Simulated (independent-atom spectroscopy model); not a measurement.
Model calculation of the specular X-ray reflectivity by Parratt recursion with Névot-Croce roughness and Henke factors; no beam divergence or background; θ is the grazing angle of incidence, not 2θ. Photon energy 8047.8 eV (λ = 1.5406 Å).

Question: A film of Hf lies on Al₂O₃ (density 3.95 g/cm³, roughness 0.1 nm). What thickness, density and surface roughness give this curve?

(θ (°), log₁₀ R): (0.080, -0.01), (0.110, -0.02), (0.140, -0.02), (0.170, -0.03), (0.200, -0.04), (0.230, -0.05), (0.260, -0.05), (0.290, -0.06), (0.320, -0.08), (0.350, -0.09), (0.380, -0.12), (0.410, -0.17), (0.440, -0.31), (0.470, -0.71), (0.500, -0.82), (0.530, -1.39), (0.560, -1.21), (0.590, -1.36), (0.620, -2.05), (0.650, -1.74), (0.680, -1.64), (0.710, -2.11), (0.740, -2.68), (0.770, -2.07), (0.800, -2.06), (0.830, -2.60), (0.860, -3.30), (0.890, -2.48), (0.920, -2.39), (0.950, -2.82), (0.980, -4.47), (1.010, -2.96), (1.040, -2.70), (1.070, -2.94), (1.100, -4.05), (1.130, -3.61), (1.160, -3.05), (1.190, -3.08), (1.220, -3.62), (1.250, -4.57)

Answer: The curve was made with thickness 30.4 nm, density 12.78 g/cm³ and roughness 0.88 nm. In a fit the fringe spacing fixes the thickness, the fringe contrast, and the critical angle where the film's is the higher one, the density, and the decay at high angle the roughness.
